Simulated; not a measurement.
## ThPb2 in the MoSi2-type structure: a workflow

Level of theory: DFT, PBE, scalar-relativistic, no spin polarisation; plane waves to 420 eV with PAW datasets, 12×12×12 k-mesh, Gaussian smearing of 0.05 eV. The datasets are the program's generated set soft_2.

This is a trial structure made by placing the elements on a prototype's sites, so it needn't be the stable form.

The start:

```
Th Pb
1.0
    -2.15551    2.15551    5.27571
     2.15551   -2.15551    5.27571
     2.15551    2.15551   -5.27571
Th Pb
1 2
Direct
  0.00000 0.00000 0.00000
  0.33530 0.33530 0.00000
  0.66470 0.66470 0.00000
```

The first steps of the search for zero pressure:

| run | level | k-mesh | kind | V (Å³/atom) | P (GPa) | gap on the mesh (eV) |
| --- | --- | --- | --- | --- | --- | --- |
| 1 | PBE | 6×6×6 | fixed cell | 32.68 | -3.3 | metal |

In a fixed cell the atoms aren't relaxed, so its pressure can be far from that of the relaxed cell at the same volume.

(1) At which volume does PBE reach zero pressure?

Answer:

(1) 30.23 Å³/atom, about 7.5 % under the start.

The steps that followed:

| run | level | k-mesh | kind | V (Å³/atom) | P (GPa) | E − E(final) (meV/atom) | gap on the mesh (eV) |
| --- | --- | --- | --- | --- | --- | --- | --- |
| 2 | PBE | 6×6×6 | shape and atoms relaxed, volume fixed | 32.68 | -4.0 | – | metal |
| 3 | PBE | 6×6×6 | shape and atoms relaxed, volume fixed | 31.82 | -2.8 | – | metal |
| 4 | PBE | 6×6×6 | shape and atoms relaxed, volume fixed | 30.23 | 0.0 | – | metal |
| 5 | PBE | 12×12×12 | shape and atoms relaxed, volume fixed | 30.23 | 0.0 | 0.0 | metal |

The cell is relaxed to zero pressure at this level.

The final structure (symmetry read at 0.01 Å). Symmetry: I4/mmm, No. 139, tetragonal system. The conventional cell has a = 4.060 Å, b = 4.060 Å, c = 11.005 Å, α = 90.00°, β = 90.00°, γ = 90.00°. Around Th (site symmetry 4/mmm) lie 10 Pb at 3.48 to 3.53 Å. Around Pb (site symmetry 4mm) lie 4 Pb at 3.27 Å and 5 Th at 3.48 to 3.53 Å. (Neighbours are counted to 15 % beyond the shortest distance.)

| atom | site | symmetry | x | y | z |
| --- | --- | --- | --- | --- | --- |
| Th | 2a | 4/mmm | 0.0000 | 0.0000 | 0.0000 |
| Pb | 4e | 4mm | 0.0000 | 0.0000 | 0.3207 |

- At the final geometry the gap, band path included, is zero (metallic).
- The equation of state gives B0 = 61 GPa and B0′ = 4.7.
- Against the elements' standard states, run alike and uncorrected, the formation energy is -0.08 eV/atom.
- The runs in the table took roughly 4 core-minutes.

Scalar-relativistic only: spin–orbit splittings of the heavy atoms' levels are missing.
